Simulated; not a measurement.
SnPbSe₂:
```
CELL_PARAMETERS angstrom
      2.15662     1.24512     7.04918
     -2.15662     1.24512     7.04918
      0.00000    -2.49025     7.04918
ATOMIC_POSITIONS crystal
  Sn 0.50000 0.50000 0.50000
  Pb 0.00000 0.00000 0.00000
  Se 0.75266 0.75266 0.75266
  Se 0.24734 0.24734 0.24734
```

Relaxed with r²SCAN. Special points in fractions of this cell's reciprocal vectors: Γ (0.000, 0.000, 0.000); T (0.500, 0.500, 0.500); H2 (0.813, 0.187, 0.500); H0 (0.500, -0.187, 0.187); L (0.500, 0.000, 0.000); S0 (0.344, -0.344, 0.000); S2 (0.656, 0.000, 0.344); F (0.500, 0.000, 0.500).

Q: List the band energies nearest the valence-band maximum at these points for r²SCAN in a plane-wave PAW code.

A: In eV from the valence-band maximum; about four levels below and three above (degenerate sets whole), none deeper than 8.9 eV; points with the same levels are listed once.

| k | below | above |
|---|---|---|
| Γ | -2.49 -2.49 -2.49 -2.16 -2.16 -0.02 | 0.10 1.33 1.33 |
| T | -2.35 -2.35 -1.43 -1.23 | 1.77 2.36 2.46 2.46 |
| H2 | -3.57 -3.36 -2.20 -1.62 | 2.04 2.18 3.42 |
| L | -3.30 -3.13 -2.73 -2.27 | 2.71 2.74 3.32 |
| S0 | -4.00 -3.11 -2.42 -1.13 | 1.29 2.73 3.09 |
| F | -3.87 -2.15 -2.15 0.00 | 0.10 1.33 1.34 |

Space group R-3m. The first step of the workflow began from a Materials Project structure, measured or hypothetical; the Crystallography Open Database copy checked does not list it. With Sn and Pb taken as one species the cell has the higher symmetry Fm-3m, so it may be an ordered model of a mixed-site phase. Its standing as an ambient phase is unchecked. Symmetry was held in the r²SCAN relaxation; three optical modes at Γ are imaginary (up to 49i cm⁻¹), so this structure is a saddle point, not a minimum. Spin–orbit coupling is left out; with Pb it can shift and split these levels by more than the 0.10 eV gap.

Potentials: the later of the program's two PAW sets.
